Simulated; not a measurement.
Molecular dynamics on a 2×2×2 supercell (32 atoms) of Li3P (BiF3 type), relaxed with r2SCAN. Forces come from PBE: constant energy and volume (NVE), velocities drawn at 1000 K, steps of 1 fs. Spin polarisation is off, nuclei are classical, and the run is far too short for thermal averages. The structure comes from a prototype and may be hypothetical.

```yaml
crystal:
  lattice:
    - [0.0, 5.9311634813, 5.9311634813]
    - [5.9311634813, 0.0, 5.9311634813]
    - [5.9311634813, 5.9311634813, 0.0]
  atoms:
    - { symbol: Li, position: [0.125, 0.125, 0.125] }
    - { symbol: Li, position: [0.375, 0.375, 0.375] }
    - { symbol: Li, position: [0.25, 0.25, 0.25] }
    - { symbol: P, position: [0.0, 0.0, 0.0] }
    - { symbol: Li, position: [0.125, 0.125, 0.625] }
    - { symbol: Li, position: [0.375, 0.375, 0.875] }
    - { symbol: Li, position: [0.25, 0.25, 0.75] }
    - { symbol: P, position: [0.0, 0.0, 0.5] }
    - { symbol: Li, position: [0.125, 0.625, 0.125] }
    - { symbol: Li, position: [0.375, 0.875, 0.375] }
    - { symbol: Li, position: [0.25, 0.75, 0.25] }
    - { symbol: P, position: [0.0, 0.5, 0.0] }
    - { symbol: Li, position: [0.125, 0.625, 0.625] }
    - { symbol: Li, position: [0.375, 0.875, 0.875] }
    - { symbol: Li, position: [0.25, 0.75, 0.75] }
    - { symbol: P, position: [0.0, 0.5, 0.5] }
    - { symbol: Li, position: [0.625, 0.125, 0.125] }
    - { symbol: Li, position: [0.875, 0.375, 0.375] }
    - { symbol: Li, position: [0.75, 0.25, 0.25] }
    - { symbol: P, position: [0.5, 0.0, 0.0] }
    - { symbol: Li, position: [0.625, 0.125, 0.625] }
    - { symbol: Li, position: [0.875, 0.375, 0.875] }
    - { symbol: Li, position: [0.75, 0.25, 0.75] }
    - { symbol: P, position: [0.5, 0.0, 0.5] }
    - { symbol: Li, position: [0.625, 0.625, 0.125] }
    - { symbol: Li, position: [0.875, 0.875, 0.375] }
    - { symbol: Li, position: [0.75, 0.75, 0.25] }
    - { symbol: P, position: [0.5, 0.5, 0.0] }
    - { symbol: Li, position: [0.625, 0.625, 0.625] }
    - { symbol: Li, position: [0.875, 0.875, 0.875] }
    - { symbol: Li, position: [0.75, 0.75, 0.75] }
    - { symbol: P, position: [0.5, 0.5, 0.5] }
kpoints:
  mp_grid: { grid: [2, 2, 2] }
hamiltonian:
  xc: pbe
scf:
  occupations: { method: fermi_dirac, width: 0.086 }
md:
  ensemble: nve
  temperature: 1000
  timestep: 1.0
  n_steps: 40
  initial_velocities: maxwell_boltzmann
  seed: 2316
```

Run as `dft run input.yaml --threads 4 --pin off --max-ram 3686MiB --backend cpu --events-out ev --progress --plain --runs-dir out`. Wall time 2.9 min on 4 threads of AMD EPYC (Zen 3), on a shared host; peak host memory 1.4 GiB.

Problem. How do temperature and energy develop?

Solution. The temperature starts at 1000 K, is lowest at step 22 (278 K, 22 fs) and ends at 557 K. The atoms start on their lattice sites with kinetic energy alone, so much of it first passes into potential energy. The conserved energy stays within 0.11 meV an atom. 

| step | t (fs) | T (K) | free energy F from step 0 (meV/atom) | kinetic energy (meV/atom) | largest force (eV/Å) |
| --- | --- | --- | --- | --- | --- |
| 0 | 0 | 1000 | 0.0 | 125.2 | 0.00 |
| 1 | 1 | 996 | 0.5 | 124.8 | 0.14 |
| 2 | 2 | 985 | 1.8 | 123.4 | 0.27 |
| 3 | 3 | 967 | 4.1 | 121.1 | 0.41 |
| 4 | 4 | 942 | 7.2 | 118.0 | 0.54 |
| 5 | 5 | 911 | 11.2 | 114.1 | 0.67 |
| 6 | 6 | 874 | 15.8 | 109.5 | 0.80 |
| 7 | 7 | 832 | 21.0 | 104.2 | 0.92 |
| 8 | 8 | 787 | 26.8 | 98.5 | 1.04 |
| 9 | 9 | 738 | 32.9 | 92.4 | 1.16 |
| 10 | 10 | 687 | 39.3 | 86.0 | 1.26 |
| 11 | 11 | 635 | 45.8 | 79.5 | 1.36 |
| 12 | 12 | 583 | 52.3 | 73.0 | 1.45 |
| 13 | 13 | 533 | 58.6 | 66.7 | 1.54 |
| 14 | 14 | 485 | 64.6 | 60.7 | 1.61 |
| 15 | 15 | 440 | 70.3 | 55.1 | 1.67 |
| 16 | 16 | 399 | 75.3 | 50.0 | 1.73 |
| 17 | 17 | 364 | 79.8 | 45.5 | 1.77 |
| 18 | 18 | 334 | 83.5 | 41.8 | 1.80 |
| 19 | 19 | 310 | 86.5 | 38.9 | 1.82 |
| 20 | 20 | 293 | 88.6 | 36.7 | 1.83 |
| 21 | 21 | 283 | 89.9 | 35.4 | 1.83 |
| 22 | 22 | 278 | 90.5 | 34.9 | 1.81 |
| 23 | 23 | 280 | 90.2 | 35.1 | 1.79 |
| 24 | 24 | 288 | 89.3 | 36.0 | 1.75 |
| 25 | 25 | 300 | 87.7 | 37.6 | 1.70 |
| 26 | 26 | 317 | 85.6 | 39.7 | 1.65 |
| 27 | 27 | 337 | 83.1 | 42.2 | 1.58 |
| 28 | 28 | 360 | 80.2 | 45.1 | 1.50 |
| 29 | 29 | 385 | 77.1 | 48.2 | 1.42 |
| 30 | 30 | 410 | 74.0 | 51.3 | 1.33 |
| 31 | 31 | 435 | 70.8 | 54.4 | 1.26 |
| 32 | 32 | 459 | 67.8 | 57.4 | 1.24 |
| 33 | 33 | 481 | 65.0 | 60.2 | 1.21 |
| 34 | 34 | 501 | 62.5 | 62.8 | 1.19 |
| 35 | 35 | 519 | 60.3 | 65.0 | 1.17 |
| 36 | 36 | 533 | 58.5 | 66.7 | 1.22 |
| 37 | 37 | 544 | 57.1 | 68.1 | 1.29 |
| 38 | 38 | 552 | 56.2 | 69.1 | 1.36 |
| 39 | 39 | 556 | 55.6 | 69.6 | 1.42 |
| 40 | 40 | 557 | 55.5 | 69.7 | 1.47 |

Positions (Å) and forces (eV/Å) at step 40:
```
Li   1.703   1.429   1.296    -0.162  -0.006   0.024
Li   4.212   4.267   4.040     0.323   0.166   0.609
Li   2.626   2.722   3.069     0.205  -0.183  -0.096
P    0.149   0.041   0.037    -1.098   0.238  -0.786
Li   4.553   4.502   1.508    -0.193   0.012   0.138
Li   7.404   7.360   4.687     0.219   0.143  -0.212
Li   6.003   5.991   3.164     0.087   0.330  -0.064
P    3.167   3.124  -0.037    -0.392  -0.325   0.418
Li   4.375   1.500   4.474    -0.031  -0.194   0.050
Li   7.560   4.436   7.412    -0.272  -0.010  -0.061
Li   5.752   2.871   5.822     0.045  -0.123   0.290
P    2.957  -0.070   3.163     0.137   0.156  -0.459
Li   7.218   4.410   4.609     0.520   0.062  -0.264
Li  10.287   7.323   7.412     0.177   0.072  -0.037
Li   9.161   5.561   5.620    -0.053   0.249   0.112
P    5.893   2.918   3.127     0.168   0.020  -0.824
Li   1.276   4.307   4.473     0.165  -0.002  -0.006
Li   4.373   7.294   7.544    -0.122   0.017  -0.160
Li   3.065   5.659   5.359    -0.012   0.227   1.112
P    0.177   2.687   2.822    -0.436   0.943   0.029
Li   4.358   7.584   4.345     0.233  -0.112  -0.026
Li   7.342  10.671   7.396     0.500  -0.531   0.151
Li   5.722   8.764   6.147     0.311  -0.046  -0.009
P    2.805   6.079   3.108     0.360  -0.576  -1.303
Li   4.607   4.500   7.254    -0.342  -0.001   0.454
Li   7.573   7.627  10.347    -0.243  -0.046   0.596
Li   6.088   6.051   9.038    -0.163   0.071   0.234
P    2.859   3.143   5.962     0.373  -0.590  -0.175
Li   7.329   7.191   7.416     0.130   0.320  -0.456
Li  10.610  10.238  10.194    -0.296  -0.100  -0.175
Li   8.564   8.906   8.479     0.237   0.408   0.335
P    5.849   6.068   5.821    -0.377  -0.591   0.561
```
